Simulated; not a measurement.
CmP (NiAs-type structure)

Computed with an electronic-structure code (plane waves, PAW, 420 eV cutoff): PBEsol, scalar-relativistic, collinear spin, 10×10×6 k-mesh, Gaussian smearing of 0.05 eV; PAW files: the program's generated set soft_2.

```yaml
crystal:
  lattice:
    - [3.95583, 0.00000, 0.00000]
    - [-1.97792, 3.42585, 0.00000]
    - [0.00000, 0.00000, 6.93353]
  atoms:
    - { symbol: Cm, position: [0.00000, 0.00000, 0.00000] }
    - { symbol: Cm, position: [0.00000, 0.00000, 0.50000] }
    - { symbol: P, position: [0.33333, 0.66667, 0.25000] }
    - { symbol: P, position: [0.66667, 0.33333, 0.75000] }
```

This is a trial structure: such lanthanide and actinide compounds mostly take the rock-salt structure.

Magnetic state: ferromagnetic, site spin moments Cm 6.64; P -0.08 μB.

Q: Which orbitals carry the states at the Fermi level, and how many states are there?

A: Within 0.1 eV of it: Cm 6d 46 %, P 3p 40 %, Cm 5f 11 % (shares among the projected shells). The Fermi level sits on a steep edge: the density of states is 0.2, 0.4 and 0.7 states/eV per cell at −0.1, 0 and +0.1 eV.

Density of states (tetrahedra, averaged over 0.4 eV; states/eV per cell of 4 atoms; energy in eV from the Fermi level; projections on Löwdin-orthogonalised atomic orbitals, summed over sites):

```
    E  total  Cm 5f up  Cm 5f down  P 3p  Cm 6d up  Cm 6d down
-4.85    0.1       0.0         0.0   0.1       0.0         0.0
-4.45    0.7       0.0         0.0   0.3       0.2         0.0
-4.05    2.0       0.2         0.0   0.9       0.3         0.1
-3.65    2.6       0.4         0.0   1.3       0.3         0.3
-3.25    5.8       2.5         0.0   2.0       0.6         0.3
-2.85   12.7       9.6         0.0   1.9       0.4         0.4
-2.45   21.1      18.9         0.1   1.1       0.4         0.4
-2.05    4.6       1.2         0.1   1.9       0.6         0.6
-1.65    6.1       0.9         0.3   3.2       0.8         0.7
-1.25    5.6       0.6         0.4   3.1       0.8         0.4
-0.85    2.8       0.3         0.1   1.6       0.7         0.1
-0.45    0.6       0.1         0.0   0.3       0.3         0.0
-0.05    0.4       0.0         0.0   0.2       0.2         0.0
 0.35    1.5       0.1         0.2   0.3       0.4         0.5
 0.75    6.7       0.0         4.6   0.2       0.5         1.1
 1.15   19.4       0.0        17.6   0.2       0.7         0.5
 1.55   10.7       0.0         8.6   0.4       1.1         0.4
 1.95    2.4       0.0         0.7   0.2       1.0         0.3
 2.35    2.7       0.0         0.6   0.3       0.8         0.8
 2.75    2.8       0.0         0.3   0.3       0.9         1.0
 3.15    2.4       0.0         0.2   0.3       0.8         0.8
 3.55    2.4       0.0         0.1   0.3       0.9         0.7
 3.95    2.9       0.0         0.1   0.3       1.1         0.8
 4.35    3.1       0.0         0.1   0.3       1.1         0.8
 4.75    4.0       0.0         0.1   0.4       1.5         1.0
 5.15    3.7       0.0         0.1   0.4       1.1         0.9
 5.55    3.9       0.0         0.1   0.5       1.0         1.1
 5.95    3.6       0.0         0.1   0.5       0.7         1.2
```

Formal charges Cm³⁺, P³⁻ leave Cm³⁺ with an open 5f⁷ shell. The run still finds no gap: within 0.1 eV of the Fermi level the projected states are 46 % Cm 6d, 40 % P 3p, 11 % Cm 5f.

Hund's first rule gives Cm³⁺ with 7 f electrons 7 unpaired spins, a spin moment of 7 μB; the run has 6.64 μB on Cm (atomic spheres) and 7.16 f electrons on orthogonalised orbitals. The moment is close to the ion's, so in this run the shell is localised and nearly fully polarised.

Without a U the 5f levels of Cm lie too near the Fermi level, so their share of the states there, and what hangs on it, is overstated. Scalar-relativistic only: spin–orbit splittings of the heavy atoms' levels are missing. The run wasn't fully tested for a lower electronic state. Site moments are of spin, integrated over atomic spheres. No antiparallel order was tried.

The run behind this (4 atoms in its input, 2 SCF iterations) took 25 s (wall time) on 4 threads (processor not recorded). The program was a development build.
